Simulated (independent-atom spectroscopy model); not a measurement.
Calculated thin-foil intensities (RBEB ionisation, xraylib yields and rates) for an ideal detector. Only a fixed set of main lines is modelled (Kα, Kβ; from Sc Lℓ, Lη, Lα, Lβ1-4,6,15, Lγ1-3; from Gd Mα and Mβ, which are rough), and Siegbahn partners within 80 eV are merged at their weighted mean. Lines under 0.5 % are left out. Conditions: 300 keV beam, spectrum up to 40 keV.

Question: Which composition gives this spectrum?

```
energy (keV)  relative intensity
       1.291                65.6
       1.328                24.9
       1.405                39.0
       1.449                13.4
       5.743                 4.2
       6.151                 1.4
       6.491               100.0
       6.534                 1.2
       6.944                33.5
       7.204                 8.5
       7.248                44.3
       7.370                11.8
       7.374                0.99
       7.636                16.9
       7.745                 2.8
       7.811                14.8
       7.939                 3.8
       8.189                 5.7
       8.426                 7.8
       8.737                 5.0
       9.088                 2.6
       9.412                 1.6
```

In this model the signal per atom, relative to the largest, is 0.855 for the peak at 6.491, 1.00 for the peak at 1.405.

A. DyEr₃
B. Dy₃Er
C. Dy₂Er
D. DyEr

Answer: B. Assignments: 1.291 Dy Mα1,2, 1.328 Dy Mβ, 1.405 Er Mα1,2, 1.449 Er Mβ, 5.743 Dy Lℓ, 6.151 Er Lℓ, 6.491 Dy Lα1,2, 6.534 Dy Lη, 6.944 Er Lα1,2, 7.204 Dy Lβ4, 7.248 Dy Lβ1, 7.370 Dy Lβ3, 7.374 Dy Lβ6, 7.636 Dy Lβ2,15, 7.745 Er Lβ4, 7.811 Er Lβ1, 7.939 Er Lβ3, 8.189 Er Lβ2,15, 8.426 Dy Lγ1, 8.737 Dy Lγ2,3, 9.088 Er Lγ1, 9.412 Er Lγ2,3. Intensity over signal per atom gives Dy 100.0/0.855 ≈ 120, Er 39.0/1.00 ≈ 39, in the ratio 3 : 1.
